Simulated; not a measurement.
A starting guess for CsPbBr3:

```
CELL_PARAMETERS angstrom
      5.77309     0.00000     0.00000
      0.00000     5.77309     0.00000
      0.00000     0.00000     5.77309
ATOMIC_POSITIONS crystal
  Cs 0.00000 0.00000 0.00000
  Pb 0.50000 0.50000 0.50000
  Br 0.00000 0.50000 0.50000
  Br 0.50000 0.50000 0.00000
  Br 0.50000 0.00000 0.50000
```

Problem. What pressure does r²SCAN in a plane-wave PAW code find here?

Solution. 2.3 GPa.

Problem. Cell and atoms are relaxed under the start's symmetry. What changes?

Solution. The volume grows by 9.1 % and the energy changes by -23 meV/atom; space group Pm-3m. Structure at the end of this first relaxation, on a coarse k-mesh:
```
CELL_PARAMETERS angstrom
      5.94396     0.00000     0.00000
      0.00000     5.94396     0.00000
      0.00000     0.00000     5.94396
ATOMIC_POSITIONS crystal
  Cs 0.00000 0.00000 0.00000
  Pb 0.50000 0.50000 0.50000
  Br 0.00000 0.50000 0.50000
  Br 0.50000 0.50000 0.00000
  Br 0.50000 0.00000 0.50000
```

This is a known high-temperature phase of the composition, computed here at zero pressure and temperature. The cell was relaxed with r²SCAN under the symmetry of its start; whether a distortion lowers the energy is not shown. Spin–orbit coupling is left out wherever it is not named.

Potentials: the later of the program's two PAW sets.
